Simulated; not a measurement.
According to PBE (plane waves, PAW), ZrO2 in the tetragonal phase (P4_2/nmc; Zr on 2a, O on 4d) relaxes to a = 3.621 Å, c = 5.284 Å. Against the elements it lies at -3.37 eV/atom, with no fitted shifts.

It is gapped at this level: 4.04 eV (indirect). The valence maximum lies on the M–Γ line, 53 % of the way from M and the conduction minimum at Γ. Gap from PBE with spin–orbit coupling: 4.04 eV. Electrons at the band edge weigh 0.61, 0.61, 2.3 mₑ (principal values). The hole mass is 0.74, 2.1, 8.3 mₑ (principal values).

An equation-of-state fit gives a bulk modulus of 154 GPa.

This is a known high-temperature phase of the composition, computed here at zero pressure and temperature. The cell was relaxed with PBE under the symmetry of its start; whether a distortion lowers the energy is not shown. The run is not spin-polarised. The references are the lowest solids computed at this level, not always the standard phases (solids in place of the gases). Scalar-relativistic: spin–orbit coupling is off unless named, which matters more the heavier the elements.

Potentials: the earlier of the program's two PAW sets.
